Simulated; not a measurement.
The end point of a relaxation of SiRu₂. Method: r2SCAN (plane waves to 500 eV, PAW, scalar-relativistic).

```
CELL_PARAMETERS angstrom
      5.26299     0.00000     0.00000
      0.00000     4.00462     0.00000
      0.00000     0.00000     7.39360
ATOMIC_POSITIONS crystal
  Ru 0.66711 0.25000 0.06530
  Ru 0.83289 0.75000 0.56530
  Ru 0.16711 0.25000 0.43470
  Ru 0.33289 0.75000 0.93470
  Ru 0.48581 0.75000 0.28756
  Ru 0.01419 0.25000 0.78756
  Ru 0.98581 0.75000 0.21244
  Ru 0.51419 0.25000 0.71244
  Si 0.70038 0.25000 0.40230
  Si 0.79962 0.75000 0.90230
  Si 0.20038 0.25000 0.09770
  Si 0.29962 0.75000 0.59770
```

### Question
Find the space group and the Wyckoff positions (tolerance 0.01 Å).

### Answer
Space group Pnma (No. 62); a = 5.263 Å, b = 4.005 Å, c = 7.394 Å, α = 90.00°, β = 90.00°, γ = 90.00°

```csv
atom,site,symmetry,x,y,z
Ru,4c,.m.,0.1671,0.2500,0.4347
Ru,4c,.m.,0.0142,0.2500,0.7876
Si,4c,.m.,0.2004,0.2500,0.0977
```

This is the AFLOW prototype A2B_oP12_62_2c_c (C37, as in Co2Si).

### Question
Give the shortest distances between elements (the closest pairs, up to four, under 3.6 Å).

### Answer
Ru–Si 2.44 Å; Ru–Ru 2.69 Å; Si–Si 3.25 Å.

The volume per atom is 12.99 Å³, the band gap is zero (metallic) and the density of states at the Fermi level is about 0.75 states/eV/atom (0.05 eV Fermi–Dirac broadening, 7×9×5 k-mesh).

No spin polarisation in the result.

The run could not lose the symmetry of its start.

The first start was generated by placing the elements on the sites of a structure type. Materials Project lists a structure of SiRu2 in the same space group, Pnma (No. 62); the sites were not compared with it, nor with measured phases.
